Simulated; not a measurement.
Input file for the program:

Input:
```yaml
crystal:
  lattice:
    - [-3.2932636227, 3.2932636227, 5.9396009655]
    - [3.2932636227, -3.2932636227, 5.9396009655]
    - [3.2932636227, 3.2932636227, -5.9396009655]
  atoms:
    - { symbol: Nb, position: [0.0178209849, 0.1847727402, 0.5] }
    - { symbol: Nb, position: [0.9821790151, 0.8152272598, 0.5] }
    - { symbol: Nb, position: [0.1847727402, 0.6847727402, 0.1669517553] }
    - { symbol: Nb, position: [0.8152272598, 0.3152272598, 0.8330482447] }
    - { symbol: Nb, position: [0.6847727402, 0.5178209849, 0.5] }
    - { symbol: Nb, position: [0.3152272598, 0.4821790151, 0.5] }
    - { symbol: Nb, position: [0.5178209849, 0.0178209849, 0.8330482447] }
    - { symbol: Nb, position: [0.4821790151, 0.9821790151, 0.1669517553] }
    - { symbol: Nb, position: [0.5, 0.5, 0.0] }
    - { symbol: Nb, position: [0.0, 0.0, 0.0] }
    - { symbol: Si, position: [0.1286200827, 0.6286200827, 0.7572401654] }
    - { symbol: Si, position: [0.8713799173, 0.3713799173, 0.2427598346] }
    - { symbol: Si, position: [0.6286200827, 0.8713799173, 0.5] }
    - { symbol: Si, position: [0.3713799173, 0.1286200827, 0.5] }
    - { symbol: Si, position: [0.75, 0.75, 0.0] }
    - { symbol: Si, position: [0.25, 0.25, 0.0] }
kpoints:
  mp_grid: { grid: [9, 9, 9] }
  band_path:
    path:
      - [[0.0, 0.0, 0.0], [0.0, 0.0, 0.5], [0.25, 0.25, 0.25], [0.0, 0.5, 0.0], [0.0, 0.0, 0.0], [0.5, 0.5, -0.5], [0.3268561215, 0.6731438785, -0.3268561215]]  # Γ-X-P-N-Γ-M-S
      - [[-0.3268561215, 0.3268561215, 0.3268561215], [0.0, 0.0, 0.0]]  # S_0-Γ
      - [[0.0, 0.0, 0.5], [-0.153712243, 0.153712243, 0.5]]  # X-R
      - [[0.5, 0.5, -0.153712243], [0.5, 0.5, -0.5]]  # G-M
    npoints: 7
hamiltonian:
  xc: r2scan
  pseudopotentials: { kind: paw }
scf:
  n_extra_bands: 32
  convergence: { dr2_threshold: 0.0000000001 }
  occupations: { method: gaussian, width: 0.05 }
checkpoint: { write: metal.run }
output:
  forces: true
  stress: true
  eigenvalues: true
  cutoff_correction: 700 eV
  dos:
    e_range: [-15.0, 12.0]
    de: 0.05
    nscf_kmesh: { grid: [13, 13, 13] }
    projected: { site_lists: { cell: [Nb, Si] } }
```

Output (shortened):

```
Pseudopotential: Nb, paw, valence charge 13
Pseudopotential: Si, paw, valence charge 4
Functional definition: r2SCAN
Crystal: 16 atoms, lattice volume = 257.674 Å³
Basis set: ecut = 500 eV, 6501 PW (Γ), exchange–correlation on 240×240×240 points (64 copies of the dense FFT grid, shifted against one another)
Bands: 109, of which v1, the nominal top of the filled ones, is band 77 counted from 1 (76 counted from 0)
Symmetry: 16 space group operations
Space group: I4/mcm (ITA 140), of the structure as read, at distance tolerance 6.4e-5 Å
k-points: 75 of 729
SCF iter   1: F=—  HF=-49482.453824 eV  |F-HF|=—  |Δ(HF+E_count)|=         —  Δρ=8.45e-3  dr2=1.48e-1  dr2_τ=2.39e-1  ethr=1.77e-3  ⟨swp⟩=5.9  Hψ=32086  notcnv=0  defer=41
preconditioner: auto → Kerker (q_TF=auto, 2.504 Å⁻¹)
SCF iter   2: F=—  HF=-49482.517291 eV  |F-HF|=—  |Δ(HF+E_count)|=   6.35e-2  Δρ=4.81e-3  dr2=4.46e-2  dr2_τ=2.58e-3  ethr=9.64e-5  ⟨swp⟩=2.0  Hψ=12751  notcnv=0  defer=1874
SCF iter   3: F=—  HF=-49482.511405 eV  |F-HF|=—  |Δ(HF+E_count)|=   5.89e-3  Δρ=7.68e-4  dr2=1.46e-3  dr2_τ=8.41e-5  ethr=2.89e-5  ⟨swp⟩=2.9  Hψ=12509  notcnv=0  defer=1874
SCF iter   4: F=—  HF=-49482.511547 eV  |F-HF|=—  |Δ(HF+E_count)|=   1.42e-4  Δρ=2.70e-4  dr2=3.92e-4  dr2_τ=4.92e-5  ethr=9.48e-7  ⟨swp⟩=2.0  Hψ=9093  notcnv=0  defer=1874
SCF iter   5: F=—  HF=-49482.511535 eV  |F-HF|=—  |Δ(HF+E_count)|=   1.17e-5  Δρ=1.04e-4  dr2=4.37e-5  dr2_τ=6.09e-6  ethr=2.54e-7  ⟨swp⟩=2.0  Hψ=8655  notcnv=0  defer=1874
SCF iter   6: F=—  HF=-49482.511538 eV  |F-HF|=—  |Δ(HF+E_count)|=   2.44e-6  Δρ=2.01e-5  dr2=1.22e-6  dr2_τ=8.20e-8  ethr=2.84e-8  ⟨swp⟩=2.0  Hψ=8940  notcnv=0  defer=1874
SCF iter   7: F=—  HF=-49482.511361 eV  |F-HF|=—  |Δ(HF+E_count)|=   1.77e-4  Δρ=5.77e-6  dr2=8.25e-8  dr2_τ=2.79e-9  ethr=7.91e-10  ⟨swp⟩=2.0  Hψ=9115  notcnv=0  defer=1874
SCF iter   8: F=—  HF=-49482.511361 eV  |F-HF|=—  |Δ(HF+E_count)|=   1.35e-8  Δρ=8.40e-7  dr2=2.07e-9  dr2_τ=1.83e-10  ethr=5.35e-11  ⟨swp⟩=2.0  Hψ=9160  notcnv=0  defer=1874
SCF iter   9: F=-49482.511361 eV  HF=-49482.511361 eV  |F-HF|=1.46e-11  |Δ(HF+E_count)|=  3.57e-10  Δρ=1.20e-7  dr2=3.61e-11  dr2_τ=4.04e-12  ethr=1.00e-12  ⟨swp⟩=8.8  Hψ=44000  notcnv=0
SCF 1 converged in 9 iterations: F = -49482.511361 eV  dr2 = 3.61e-11
NSCF: frozen V_eff on 67 k-points
NSCF: frozen V_eff on 196 k-points
SCF converged after 9 iterations
Free energy (F): -49482.511361 eV
Harris-Foulkes:  -49482.511361 eV  (|F-HF|=1.46e-11)
Internal energy: -49482.503275 eV  (E = F + TS)
E sigma→0 (E₀):  -49482.507318 eV
Entropy (-TS):   -0.008085 eV (-0.505 meV/atom)
Estimated correction to a cutoff of 700 eV: -0.036433 eV
Fermi energy:    16.357392 eV
--- Per-component energies (eV) ---
  E_band       = -835.269057
  E_kinetic    = 4193.842043
  E_local      = -7924.402487  (includes V_loc(G=0)·N_el)
  E_nonlocal   = 1333.718222
  E_hartree    = 2587.947183
  E_xc         = -2018.494773
  E_vxc        = -2682.519690  (∫ρ·V_xc dr)
  E_paw        = -34016.689672  (= ΣΔE_a)
  E_vpaw       = -1091.812002  (= ΣTr[D̂ρ^β])
  E_aug_tail   = 0.000061  (compensation charges beyond the density's cutoff)
  E_vtau       = 160.010325  (kinetic-family band-sum trace: ∫τ·v_τ [+ j·A + Jᵃ·Aᵃ] dr)
  E_ewald      = -13636.040946
  E_core_change = -2.382905  (= ΣΔE_core)
  E_smearing   = -0.008085  (= −TS)
  E_closure    = 0.000000  (closes the sum)
  Σ components = -49482.511361   (vs F -49482.511361, Δ=0.00e0)
  [band-id]    e_kinetic+e_local+e_nonlocal+2·e_hartree+e_vxc+e_vpaw+e_augmentation_tail+e_vtau = -835.269163   (vs E_band -835.269057, Δ=-1.07e-4)
--- Forces (eV/Å), atoms counted from 1 ---
  atom   1  Nb     0.00056804    -0.00056804     0.00185762
  atom   2  Nb    -0.00056804     0.00056804    -0.00185762
  atom   3  Nb     0.00056804     0.00056804     0.00185762
  atom   4  Nb    -0.00056804    -0.00056804    -0.00185762
  atom   5  Nb    -0.00056804     0.00056804     0.00185762
  atom   6  Nb     0.00056804    -0.00056804    -0.00185762
  atom   7  Nb    -0.00056804    -0.00056804     0.00185762
  atom   8  Nb     0.00056804     0.00056804    -0.00185762
  atom   9  Nb     0.00000000     0.00000000     0.00000000
  atom  10  Nb     0.00000000     0.00000000     0.00000000
  atom  11  Si    -0.00077601    -0.00077601     0.00000000
  atom  12  Si     0.00077601     0.00077601     0.00000000
  atom  13  Si     0.00077601    -0.00077601     0.00000000
  atom  14  Si    -0.00077601     0.00077601     0.00000000
  atom  15  Si     0.00000000     0.00000000     0.00000000
  atom  16  Si     0.00000000     0.00000000     0.00000000
  max |Σ_I F_I| component: 6.83e-18 eV/Å
--- Stress (GPa, compression-positive) ---
       -0.003950       0.000000       0.000000
        0.000000      -0.003950       0.000000
        0.000000       0.000000       0.011519
  P = ⅓ Tr σ = 0.0012 GPa (0.012 kbar)
--- Band table (eV; the first three rows and the last of 75) ---
  k-point 0: bands = ["-40.5113", "-40.4466", "-40.4423", "-40.4423", "-40.4099", "-40.4085", "-40.3914", "-40.3914", "-40.2874", "-40.2697", "-16.1929", "-16.1702", "-16.1661", "-16.1538", "-16.1538", "-16.0341", "-16.0203", "-16.0203", "-15.9732", …
  k-point 1: bands = ["-40.5083", "-40.4468", "-40.4468", "-40.4423", "-40.4088", "-40.4052", "-40.3936", "-40.3935", "-40.2852", "-40.2704", "-16.1935", "-16.1867", "-16.1552", "-16.1451", "-16.1186", "-16.0558", "-16.0196", "-16.0113", "-15.9946", …
  k-point 2: bands = ["-40.4999", "-40.4552", "-40.4478", "-40.4424", "-40.4080", "-40.3992", "-40.3988", "-40.3974", "-40.2800", "-40.2722", "-16.2088", "-16.1664", "-16.1246", "-16.1220", "-16.0900", "-16.0886", "-16.0175", "-16.0145", "-16.0120", …
  k-point 74: bands = ["-40.4873", "-40.4504", "-40.4477", "-40.4417", "-40.4386", "-40.4132", "-40.3870", "-40.3867", "-40.2867", "-40.2617", "-16.1813", "-16.1737", "-16.1425", "-16.1091", "-16.0976", "-16.0661", "-16.0646", "-16.0229", "-15.9899", …
```

Cost: very roughly 17 core-minutes on shared cores.

The first step of the workflow began from a Materials Project structure, measured or hypothetical; the Crystallography Open Database files this formula in space group No. 140, but the cells were not matched. Its standing as an ambient phase is unchecked. The cell was relaxed with r²SCAN under the symmetry of its start; its stability against distortions is not shown here. The run is not spin-polarised. Scalar-relativistic: spin–orbit coupling is off unless named, which matters more the heavier the elements.

Potentials: the later of the program's two PAW sets.

The program is a plane-wave DFT code.
